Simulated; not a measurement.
An input:

Input:
```yaml
crystal:
  lattice:
    - [3.1999998735, 0.0, 0.0]
    - [-1.5999999368, 2.7712811826, 0.0]
    - [0.0, 0.0, 5.0624]
  atoms:
    - { symbol: Hf, position: [0.3333333333, 0.6666666667, 0.75] }
    - { symbol: Hf, position: [0.6666666667, 0.3333333333, 0.25] }
kpoints:
  mp_grid: { grid: [12, 12, 7] }
basis: { xc_grid: 2 }
hamiltonian:
  xc: pbe
  dispersion: d3bj
  pseudopotentials: { paw: { folder: ./paw }, kind: paw }
scf:
  occupations: { method: gaussian, width: 0.1 }
relax:
  f_tol: 0.02
  max_steps: 150
  cell: {}
output: { eigenvalues: true }
```

Q: How many symmetry operations and irreducible k-points will the run report?

A: 24 operations, 76 of 1008 k-points.

Q: With a cutoff of 420 eV, how many plane waves at Γ?

A: 881.

It took very roughly 30 core-seconds on shared server cores.

Space group P6_3/mmc (hcp (Mg type)). The PBE+D3(BJ) relaxation kept the symmetry of its start. The run is not spin-polarised. The pairwise dispersion correction was not fitted to metals. Spin–orbit coupling is left out wherever it is not named.

Potentials: the earlier of the program's two PAW sets.

The program is a plane-wave DFT code.
